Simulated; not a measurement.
The start is a randomly generated symmetric cell of TiCo (space group No. 194). The cell and all atomic positions are relaxed at zero pressure with PBEsol (plane waves to 420 eV, PAW, scalar-relativistic). The first steps use a coarse 12×12×5 k-mesh.

Input geometry:
```yaml
crystal:
  lattice:
    - [3.10591, 0.00000, 0.00000]
    - [-1.55296, 2.68980, 0.00000]
    - [0.00000, 0.00000, 6.77089]
  atoms:
    - { symbol: Co, position: [0.66667, 0.33333, 0.25000] }
    - { symbol: Co, position: [0.33333, 0.66667, 0.75000] }
    - { symbol: Ti, position: [0.33333, 0.66667, 0.25000] }
    - { symbol: Ti, position: [0.66667, 0.33333, 0.75000] }
```
Spin-polarised start, with parallel moments on Co.

| Item | Result |
|---|---|
| Outcome | The space group stays P6₃/mmc (No. 194) (the run could not lower it), with 4 atoms in the primitive cell |
| Energy released | about 2.6 eV/atom |
| Volume change | +15.6 %, from 14.14 to 16.35 Å³/atom |
| Band gap at the end | zero (metallic) |
| Moments at the end | zero (the starting moments vanished) |
| Optimiser moves | 19 |

Relaxed structure:

Space group P6₃/mmc (No. 194); a = b = 3.9892 Å, c = 4.7453 Å, α = β = 90.00°, γ = 120.00°

```
atom  site  symmetry       x       y       z
----  ----  --------  ------  ------  ------
Co      2d      -6m2  0.6667  0.3333  0.2500
Ti      2c      -6m2  0.3333  0.6667  0.2500
```

Final values are on a 13×13×10 k-mesh of the relaxed cell. The start holds a very short contact (Co–Ti 1.79 Å). No spin polarisation in the result: the starting moments vanished. A magnetic state may lie lower.

The run could not lose the symmetry of its start: the end is stationary, and may be a saddle point rather than a minimum.

All atoms sit on sites fixed by symmetry, so only the cell could relax.

The relaxed structure here is a generated cell of TiCo: the first start was made by a random draw of sites in a space group, and the end was not matched to a known phase here, so it may be hypothetical. Known forms of TiCo include space group No. 221.
